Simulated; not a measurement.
## TiO: how the k-point mesh moves the results

Theory: DFT PBE, scalar-relativistic, plane waves, PAW.

```yaml
crystal:
  lattice:
    - [3.05433, -0.05063, 0.01186]
    - [-1.57101, 2.64985, -0.01394]
    - [0.01267, -0.00987, 3.27787]
  atoms:
    - { symbol: Ti, position: [0.66200, 0.29926, 0.96752] }
    - { symbol: O, position: [0.94628, 0.96835, 0.45193] }
```

```json
{"plane-wave cutoff": "420 eV", "occupation rule": "Gaussian smearing, 0.1 eV", "spin treatment": "unpolarised"}
```

The atoms are held and the k-point mesh is swept. Energies are extrapolated to zero smearing and count from the reference run, 12×12×8. The cell was strained and its atoms displaced at random, so that forces don't vanish. The meshes are Γ-centred. Pressure is positive in compression.

Times are rough; the reference took 13 s on 1 thread of Intel(R) Xeon(R) Processor @ 2.70GHz (shared host), peak memory 0.54 GiB.

| mesh | ΔE (meV/atom) | P (GPa) | largest change of a force component (eV/Å) | gap on mesh (eV) | irreducible points | wall time (s) |
| --- | --- | --- | --- | --- | --- | --- |
| 1×1×1 | 1930 | -6.77 | 1.067 | 2.329 | 1 | 0.7 |
| 4×4×2 | 32.1 | -34.76 | 0.071 | 0.426 | 20 | 0.86 |
| 4×4×4 | 23.9 | -34.66 | 0.033 | 0.433 | 36 | 1.3 |
| 6×6×4 | -0.60 | -34.93 | 0.006 | 0.156 | 76 | 2.4 |
| 6×6×6 | -1.67 | -34.96 | 0.001 | 0.112 | 112 | 2.8 |
| 8×8×6 | 0.36 | -34.95 | 0.001 | 0.389 | 196 | 4.8 |
| 12×12×8 | 0.00 | -34.95 | 0.000 | 0.123 | 580 | 13 |

This form isn't the usual stable structure of the compound.

6 further runs of this set didn't finish or converge.